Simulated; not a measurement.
Phonons of LaNbO$_{4}$ (space group I4_1/a) at Γ.

LaNbO₄ (space group I4_1/a)

```xyz
12
Lattice="-2.6635 2.6635 5.6575 2.6635 -2.6635 5.6575 2.6635 2.6635 -5.6575" Properties=species:S:1:pos:R:3 pbc="T T T"
La     0.0000     0.0000     0.0000
La     0.0000     2.6635     2.8288
Nb     0.0000     0.0000     5.6575
Nb     2.6635     0.0000     2.8288
O      0.9001     1.2809     4.6535
O      1.3826     0.9001     1.8248
O      1.7634     1.3826    -1.0040
O      1.2809     1.7634     7.4823
O      1.7634    -1.2809     3.8328
O      1.2809    -0.9001     6.6615
O      0.9001     3.9443    -1.8248
O      1.3826     3.5636     1.0040
```

Computed with LDA (plane waves to 420 eV, PAW, scalar-relativistic). Harmonic phonons by density-functional perturbation theory on a 8×8×8 k mesh, in cm⁻¹; i marks imaginary ones, q is in fractions of the reciprocal vectors of the cell shown, and the three acoustic modes at Γ are left out. The non-analytic (LO-TO) term is not included, so polar modes at Γ have their transverse values. LaNbO4 is run without spin polarisation. LaNbO4 was relaxed with its symmetry unable to fall. This is one of several known forms of LaNbO4; the measured ambient cells at hand have space group No. 15.

```
q                                                                                                                                                  wavenumbers (cm⁻¹)
-  ------------------------------------------------------------------------------------------------------------------------------------------------------------------
Γ  71, 116 (×2), 127 (×2), 152, 171 (×2), 181, 192 (×2), 194, 228, 244, 309, 310 (×2), 327 (×2), 333, 395 (×2), 396, 421, 493, 644, 651 (×2), 668 (×2), 696, 797, 798
```

The structure shows no imaginary mode at these points (lowest 71 cm⁻¹ at Γ); other wave vectors were not tested.

Highest mode: 798 cm⁻¹ at Γ.
